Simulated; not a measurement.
## ZrO2, first-principles data

ZrO$_{2}$:
```xyz
12
Lattice="5.1276 0.0000 0.0000 0.0000 5.2116 0.0000 -0.8832 0.0000 5.2214" Properties=species:S:1:pos:R:3 pbc="T T T"
Zr     3.0083     4.9860     4.1275
Zr     1.2361     0.2256     1.0939
Zr     0.7945     2.3802     3.7046
Zr     3.4499     2.8313     1.5168
O     -0.3838     0.8518     4.3927
O      4.6282     4.3598     0.8288
O      4.1866     3.4575     3.4395
O      0.0578     1.7540     1.7820
O      2.8091     1.3431     0.1071
O      1.4353     3.8684     5.1143
O      1.8769     3.9489     2.5036
O      2.3675     1.2626     2.7178
```

Space group P2_1/c (No. 14); conventional cell a = 5.1276 Å, b = 5.2116 Å, c = 5.2956 Å, α = 90.00°, β = 99.60°, γ = 90.00°.

Method: PBEsol (plane waves, PAW). Structure relaxed to zero pressure with the same functional. Other levels are named where they apply.

**Cell and energy**

```json
{
  "volume_per_atom": "11.63 Å³",
  "density": "5.87 g/cm³",
  "Formation energy from the elements (no fitted shifts)": "-3.47 eV/atom"
}
```

**Electronic structure**

```json
{
 "band_gap": "3.60 eV (indirect)",
 "valence_band_maximum": "at Γ",
 "conduction_band_minimum": "at Y2 (k = 0.500, 0.000, 0.000 in fractions of the reciprocal vectors)",
 "smallest_direct_gap_on_the_standard_path": "3.68 eV",
 "electron_effective_mass": "0.98, 0.98, 12 mₑ (principal values)",
 "Electron effective mass with spin–orbit coupling": "0.98, 0.98, 12 mₑ (principal values)",
 "hole_effective_mass": "1.9, 2.1, 17 mₑ (principal values)",
 "Hole effective mass with spin–orbit coupling": "1.9, 2.1, 17 mₑ (principal values)",
 "HSE06 gap on the PBEsol cell": "5.22 eV",
 "Gap with spin–orbit coupling": "3.60 eV"
}
```

The PBEsol relaxation kept the symmetry of its start. The run is not spin-polarised. The references are the lowest solids computed at this level, not always the standard phases (solids in place of the gases). Scalar-relativistic: spin–orbit coupling is off unless named, which matters more the heavier the elements.

Potentials: the earlier of the program's two PAW sets. The files were generated under PBE; for other functionals the program regenerates the frozen cores, and for LDA and PBEsol the local potential too.
